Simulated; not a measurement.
# Ga started on a C site and Ga started on a C site, 2.51 Å apart on the ideal sites in diamond, 64 atoms, charge 0

The calculation used DFT, PBEsol, PAW, plane waves.

Command:

```sh
dft run in.yaml --threads 4 --pin off --max-ram 42750MiB --runs-dir r --events-out ev --progress --plain --backend cuda --devices 0, --max-vram 37GiB
```

The input less its lattice and atoms:

```yaml
crystal:
  symmetry: { detect: false }
kpoints:
  mp_grid: { grid: [1, 1, 1], shift: [0.25, 0.25, 0.25] }
hamiltonian:
  xc: pbesol
scf:
  occupations: { method: fermi_dirac, width: 0.01 }
relax:
  f_tol: 0.03
  max_steps: 80
  escape_saddle: false
  adjacent_minimum: "off"
output:
  forces: true
  eigenvalues: true
  populations: true
```

Start:

```xyz
64
Lattice="7.1076 0.0000 0.0000 0.0000 7.1076 0.0000 0.0000 0.0000 7.1076" Properties=species:S:1:pos:R:3 pbc="T T T"
C     0.0356    7.0756    7.0980
C     7.1044    0.0138    3.5447
C     7.1065    3.5835    0.0066
C     0.0037    3.5588    3.5444
C     3.5341    0.0344    0.0149
C     3.5716    7.0785    3.5603
C     3.5812    3.5853    0.0239
C     0.9316    0.8837    0.8869
C     0.9090    0.8939    4.4193
C     0.8551    4.4470    0.9179
C     0.9207    4.4836    4.3959
C     4.4136    0.8957    0.8968
C     4.4211    0.8655    4.4402
C     4.4608    4.4552    0.8888
C     4.4131    4.3723    4.4046
C     1.7554    1.7569    7.1050
C     1.7571    5.3436    0.0131
C     1.8146    5.3481    3.5761
C     5.3771    1.7748    7.0945
C     5.3228    1.8159    3.5575
C     5.3320    5.3100    0.0194
C     5.3279    5.3620    3.5626
C     2.6618    2.7127    0.8420
C     2.6884    2.6943    4.4093
C     2.6440    6.2013    0.8730
C     2.6484    6.2395    4.4145
C     6.1972    2.6744    0.8594
C     6.2315    2.6861    4.4636
C     6.2236    6.1899    0.9118
C     6.2234    6.2301    4.4299
C     1.7651    0.0180    1.7722
C     1.7880    7.0855    5.3233
C     1.7563    3.5524    1.7448
C     1.7845    3.5237    5.3167
C     5.3281    0.0009    1.7908
C     5.3438    7.0892    5.3432
C     5.3521    3.5588    1.7751
C     5.3055    3.5602    5.3500
C     2.6155    0.8999    2.6599
C     2.6637    0.8829    6.1959
C     2.6767    4.4645    2.6633
C     2.6695    4.4468    6.2332
C     6.2132    0.9097    2.6614
C     6.2214    0.8796    6.2013
C     6.2303    4.4507    2.6675
C     6.2388    4.4275    6.2033
C     7.0936    1.7704    1.7997
C     0.0068    1.7693    5.3290
C     7.1035    5.3317    1.7453
C     7.1048    5.3268    5.3256
C     3.5672    1.7806    1.8105
C     3.5618    1.7929    5.3075
C     3.5528    5.3306    1.8290
C     3.5367    5.3169    5.3097
C     0.9045    2.6589    2.6721
C     0.8446    2.6922    6.2068
C     0.9118    6.2413    2.6499
C     0.9050    6.2232    6.2202
C     4.4421    2.6661    2.6828
C     4.4206    2.6642    6.2372
C     4.4509    6.1994    2.6803
C     4.4184    6.2072    6.2188
Ga    3.5556    3.5290    3.5427
Ga    1.7824    1.7859    3.5847
```

Steps:

```json
{"step": "start", "energy less the first (eV)": "0.000", "largest force component (eV/Å)": "24.203"}
{"step": "1", "energy less the first (eV)": "-16.014", "largest force component (eV/Å)": "13.092"}
{"step": "2", "energy less the first (eV)": "-21.152", "largest force component (eV/Å)": "3.355"}
{"step": "3", "energy less the first (eV)": "-21.419", "largest force component (eV/Å)": "0.465"}
{"step": "4", "energy less the first (eV)": "-21.428", "largest force component (eV/Å)": "0.385"}
{"step": "5", "energy less the first (eV)": "-21.439", "largest force component (eV/Å)": "0.052"}
{"step": "6", "energy less the first (eV)": "-21.439", "largest force component (eV/Å)": "0.017"}
```

A structure on the way, about -21.42 eV from the start:

```
C Ga
1.0
     7.10761    0.00000    0.00000
     0.00000    7.10761    0.00000
     0.00000    0.00000    7.10761
C Ga
62 2
Direct
  0.00032 0.00062 0.00007
  0.99928 0.99963 0.50107
  0.99873 0.50201 0.99880
  0.99437 0.50542 0.49692
  0.50191 0.99909 0.99861
  0.50542 0.99454 0.49654
  0.50025 0.50049 0.00167
  0.12551 0.12587 0.12520
  0.10904 0.10999 0.64615
  0.12000 0.62923 0.11818
  0.12433 0.62617 0.62461
  0.62892 0.12049 0.11800
  0.62596 0.12488 0.62423
  0.62427 0.62451 0.12578
  0.64143 0.64144 0.64711
  0.24961 0.25001 0.00146
  0.25015 0.75181 0.99873
  0.24378 0.75549 0.49672
  0.75153 0.25018 0.99852
  0.75537 0.24408 0.49672
  0.75004 0.75032 0.00065
  0.75219 0.75219 0.50332
  0.37516 0.37495 0.12420
  0.36949 0.37079 0.67556
  0.37433 0.87454 0.11922
  0.37595 0.87491 0.62382
  0.87416 0.37487 0.11907
  0.87454 0.37605 0.62394
  0.87491 0.87526 0.12530
  0.87608 0.87641 0.62387
  0.25266 0.99606 0.24433
  0.25101 0.99861 0.75288
  0.24142 0.50822 0.23907
  0.24897 0.50584 0.76173
  0.75165 0.99795 0.24945
  0.75034 0.00060 0.74965
  0.75298 0.49726 0.24533
  0.75415 0.50253 0.75511
  0.39615 0.10283 0.35439
  0.37499 0.12205 0.88018
  0.34998 0.64295 0.35542
  0.37532 0.62952 0.88051
  0.87840 0.12277 0.37546
  0.87325 0.12540 0.87669
  0.87091 0.62824 0.37619
  0.87729 0.62543 0.87710
  0.99574 0.25269 0.24410
  0.99799 0.25104 0.75329
  0.99782 0.75193 0.24965
  0.00029 0.75073 0.74961
  0.50857 0.24101 0.23832
  0.50578 0.25030 0.76095
  0.49741 0.75262 0.24579
  0.50229 0.75416 0.75501
  0.10193 0.39591 0.35424
  0.12132 0.37557 0.88063
  0.12239 0.87900 0.37556
  0.12496 0.87382 0.87651
  0.64275 0.35092 0.35517
  0.62934 0.37572 0.88044
  0.62807 0.87109 0.37636
  0.62488 0.87757 0.87698
  0.50128 0.50100 0.49379
  0.25512 0.25492 0.49088
```

End:

```xyz
64
Lattice="7.1076 0.0000 0.0000 0.0000 7.1076 0.0000 0.0000 0.0000 7.1076" Properties=species:S:1:pos:R:3 pbc="T T T"
C     0.0026    0.0048    0.0007
C     7.1037    7.1057    3.5621
C     7.0968    3.5693    7.0987
C     7.0678    3.5939    3.5304
C     3.5674    7.0989    7.0986
C     3.5920    7.0698    3.5302
C     3.5562    3.5582    0.0114
C     0.8928    0.8950    0.8913
C     0.7811    0.7832    4.5972
C     0.8535    4.4740    0.8375
C     0.8839    4.4524    4.4368
C     4.4721    0.8556    0.8374
C     4.4504    0.8860    4.4367
C     4.4381    4.4400    0.8934
C     4.5508    4.5527    4.5950
C     1.7737    1.7758    0.0111
C     1.7762    5.3461    7.0985
C     1.7348    5.3705    3.5294
C     5.3442    1.7783    7.0984
C     5.3685    1.7369    3.5294
C     5.3303    5.3322    0.0035
C     5.3418    5.3436    3.5741
C     2.6658    2.6677    0.8800
C     2.6248    2.6269    4.8239
C     2.6631    6.2166    0.8476
C     2.6713    6.2191    4.4326
C     6.2146    2.6652    0.8476
C     6.2169    2.6732    4.4327
C     6.2192    6.2212    0.8902
C     6.2256    6.2276    4.4333
C     1.7957    7.0806    1.7370
C     1.7835    7.0963    5.3548
C     1.7132    3.6181    1.6916
C     1.7681    3.5972    5.4180
C     5.3428    7.0939    1.7737
C     5.3341    0.0028    5.3279
C     5.3513    3.5363    1.7438
C     5.3571    3.5697    5.3646
C     2.8163    0.7339    2.5162
C     2.6663    0.8621    6.2614
C     2.4978    4.5721    2.5215
C     2.6673    4.4772    6.2606
C     6.2455    0.8742    2.6691
C     6.2086    0.8913    6.2306
C     6.1898    4.4650    2.6733
C     6.2339    4.4447    6.2316
C     7.0786    1.7977    1.7370
C     7.0942    1.7855    5.3549
C     7.0919    5.3448    1.7738
C     0.0007    5.3361    5.3280
C     3.6163    1.7151    1.6915
C     3.5952    1.7702    5.4178
C     3.5345    5.3531    1.7438
C     3.5678    5.3592    5.3645
C     0.7318    2.8182    2.5162
C     0.8599    2.6684    6.2616
C     0.8721    6.2476    2.6691
C     0.8892    6.2106    6.2306
C     4.5702    2.4997    2.5215
C     4.4752    2.6694    6.2605
C     4.4632    6.1917    2.6732
C     4.4428    6.2359    6.2316
Ga    3.5392    3.5410    3.5088
Ga    1.8159    1.8178    3.4862
```

The run converged.

Time: 8.6 s of wall time on one NVIDIA H100 with 4 processor threads, on a host shared with other runs; peak host memory 1.3 GiB.

How much energy did the relaxation gain, and which atom moved most?

21.44 eV in 6 steps, from a start with small random displacements; atom 24 (C) moved 0.42 Å, the median atom 0.04 Å (drift of the whole cell removed).

The one k point has no symmetry partners, which can distort the end along one axis.
